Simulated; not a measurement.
Si in space group P6_3/mmc (No. 194; Si on 4f) at seven volumes, DFT-HSE06 with PAW potentials, shape and atoms relaxed at each. One row is withheld.

| V (Å³/atom) | P (GPa) | gap on the k-mesh (eV) |
|---|---|---|
| 18.308 | 11.25 | 0.73 |
| 18.911 | 6.91 | 0.82 |
| 19.515 | 3.19 | 0.89 |
| 20.118 | 0.00 | 0.96 |
| 20.722 | ? | ? |
| 21.325 | -5.07 | 1.08 |
| 21.929 | -7.06 | 1.13 |

Question: Fit the shown pressures and predict the withheld one.

Answer: P = (3/2)B₀(x^(7/2) − x^(5/2))[1 + (3/4)(B′ − 4)(x − 1)] with x = (V₀/V)^(2/3). Least squares on the six rows gives V₀ = 20.119 Å³/atom, B₀ = 98.1 GPa, B′ = 4.15. At V = 20.722, x = 0.9805 and P = -2.72 GPa. The run itself gave -2.73 GPa.

Question: Do the same for the gap.

Answer: A parabola in y = ln(V/V₀) gives E_g = 0.96 + (2.2)y + (-3)y² eV; at y = 0.0295 that is 1.02 eV. The run gave 1.02 eV.

The workflow started from a Materials Project entry (that database holds measured and hypothetical structures alike); the Crystallography Open Database copy checked does not list it. It is not the phase usual at ambient conditions (space group No. 227). The cell was relaxed with HSE06 under the symmetry of its start; its stability against distortions is not shown here.

Potentials: the earlier of the program's two PAW sets. The files were generated under PBE; for other functionals the program regenerates the frozen cores, and for LDA and PBEsol the local potential too.
